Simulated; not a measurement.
# Li₃GdBi₂, a strained cell with displaced atoms

```
Li Gd Bi
1.0
     4.60331    0.02209   -0.00630
    -2.28252    4.07164   -0.02489
    -0.01000   -0.05137    7.48227
Li Gd Bi
3 1 2
Direct
  0.34701 0.62516 0.64126
  0.77839 0.45356 0.35898
  0.00925 0.02242 0.47249
  0.05808 0.00527 0.00738
  0.31309 0.64892 0.19894
  0.69083 0.24752 0.76564
```

Method: PBE, with U_eff = 2.21 eV on Gd f (all-electron-ortho-atomic projectors), spin-orbit coupling; PAW, plane waves to 420 eV, 5×5×3 Γ-centred mesh, fermi-dirac occupations (width 0.1 eV), atoms fixed.

Magnetic state (reached from a saved solution, and it need not be the lowest): Gd4 along (0.70, 0.50, -0.51).

Electronic structure: It is a metal, with about 0.66 states/eV a cell as the mean within 0.25 eV of the Fermi level, mostly Gd d (39 %) and Bi p (38 %).
Charges: Bader charges in e: Li +0.83, Gd +1.37, Bi -1.93. In the mean Gd gives up most and Bi takes most.
Moments: Gd4 7.04 μB of spin moment in Bader basins; net size 6.99 μB a cell.
Stress: The pressure is 3.5 GPa (compression positive), so with the atoms held at these fractions the cell would first expand; the forces are large, so a full relaxation may end otherwise. The principal stresses 1.0, 3.0, 6.3 GPa differ, so its shape would change too.
Forces: The largest is on Bi5: 2.74 eV/Å, components (2.11, 0.34, 1.71). It makes 111° with the line to a nearest neighbour, Li2 at 2.49 Å.

Origin: a strained cell with displaced atoms, so it need not be a known compound. Caveats: the k mesh is coarse if the cell is a metal; atoms or cell far from equilibrium; the SCF threshold is loose for a stress.

Run time: the run behind this (6 atoms in its input) took 5.1 min on 2 threads (processor not recorded). The program was a development build.
